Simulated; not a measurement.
Y2SnAu2 — Sn-119 Mössbauer parameters

Cell: a Materials Project structure (computed, not necessarily an observed phase).

Space group P4_2/mnm (No. 136); a = 7.9548, c = 7.5849 Å.

| site | Wyckoff | site symmetry | x | y | z |
| --- | --- | --- | --- | --- | --- |
| Y1 | 4f | m.2m | 0.8423 | 0.1577 | 0.5000 |
| Y5 | 4g | m.2m | 0.6841 | 0.6841 | 0.5000 |
| Sn | 4d | -4.. | 0.5000 | 0.0000 | 0.2500 |
| Au | 8j | ..m | 0.6275 | 0.3725 | 0.2780 |

One atom of each set is listed.

Computed with an electronic-structure code: DFT, r2SCAN, plane waves and PAW, scalar-relativistic, 500 eV cutoff, Γ-centred 4×4×5 k-points, Fermi–Dirac smearing 0.05 eV.

Isomer shifts (against SnO₂) follow from the electron density at the nucleus, δ = α(ρ − ρ₀), with α = 0.093 mm s⁻¹ a₀³ and ρ₀ = 183072.84 a₀⁻³ from a line fitted to 8 measured compounds at this level of theory (rms miss 0.14 mm/s). ΔE_Q = ½eQV_zz(1 + η²/3)^½ with Q = -0.132 b for the 23.9 keV state.

**Question.** Where do the absorption lines lie?

**Answer.** Sn (4 atoms a cell): δ = 1.99, |ΔE_Q| = 0.27 mm/s, a doublet too narrow to resolve, seen as one line at 1.99 mm/s.

The run finds no gap above 0.1 eV (a metal, or nearly one), so the gradients can move by 10 % or more with the k-mesh. Without spin–orbit coupling the gradients at and beside Au can be off by some per cent, at some sites by more. With these PAW files V_zz is typically within 2 to 3 % of all-electron values, but misses above 10 % occur on Sn.

Timing: the run behind this (20 atoms in its input) took 4 min of wall time on one thread of Arm Neoverse V2. Launch command: `dft run input.yaml --threads 1 --pin off --max-ram 3072MiB --backend cpu --events-out ev --progress --plain --runs-dir out`. The host was shared with other jobs. The program was a development build.
